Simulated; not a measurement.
TaNO:
```
CELL_PARAMETERS angstrom
      5.00417     0.00000     0.00000
      0.00000     5.06219     0.00000
     -0.88165     0.00000     5.14693
ATOMIC_POSITIONS crystal
  Ta 0.29364 0.45409 0.71619
  Ta 0.70636 0.54591 0.28381
  Ta 0.70636 0.95409 0.78381
  Ta 0.29364 0.04591 0.21619
  N  0.44374 0.74405 0.97892
  N  0.55626 0.25595 0.02108
  N  0.55626 0.24405 0.52108
  N  0.44374 0.75595 0.47892
  O  0.06211 0.32512 0.34753
  O  0.93789 0.67488 0.65247
  O  0.93789 0.82512 0.15247
  O  0.06211 0.17488 0.84753
```

Relaxed with PBE. Special points in fractions of this cell's reciprocal vectors: Γ (0.000, 0.000, 0.000); Z (0.000, 0.500, 0.000); D (0.000, 0.500, 0.500); B (0.000, 0.000, 0.500); A (-0.500, 0.000, 0.500); E (-0.500, 0.500, 0.500); C2 (-0.500, 0.500, 0.000); Y2 (-0.500, 0.000, 0.000).

Question: List the band energies nearest the valence-band maximum at these points for the unnamed program at the PBE level (PAW).

Answer: In eV from the valence-band maximum; about four levels below and three above (degenerate sets whole), none deeper than 8.9 eV; points with the same levels are listed once.

```json
[
 {"k": "Γ", "below": "-0.69 -0.68 -0.29 -0.01", "above": "2.19 2.78 3.05"},
 {"k": "Z", "below": "-0.74 -0.74 -0.05 -0.05", "above": "2.70 2.70 3.56 3.56"},
 {"k": "D", "below": "-1.25 -1.25 -0.60 -0.60", "above": "2.83 2.83 3.19 3.19"},
 {"k": "B", "below": "-0.92 -0.92 -0.09 -0.09", "above": "2.80 2.80 3.31 3.31"},
 {"k": "A", "below": "-1.10 -1.10 -0.35 -0.35", "above": "2.48 2.48 3.75 3.75"},
 {"k": "E", "below": "-1.49 -1.49 -0.92 -0.92", "above": "2.61 2.61 2.92 2.92"},
 {"k": "C2", "below": "-1.35 -1.35 -0.17 -0.17", "above": "2.79 2.79 3.12 3.12"},
 {"k": "Y2", "below": "-1.02 -0.63 -0.44 -0.24", "above": "1.96 2.67 2.97"}
]
```

Space group P2_1/c. The first step of the workflow began from a Materials Project structure, measured or hypothetical; the Crystallography Open Database files this formula in space group No. 14, but the cells were not matched. Whether it is the stable phase at ambient conditions was not checked. Symmetry was held in the PBE relaxation; whether a distortion lowers the energy is not shown. The run is not spin-polarised. Spin–orbit coupling is left out wherever it is not named.

Potentials: the later of the program's two PAW sets.
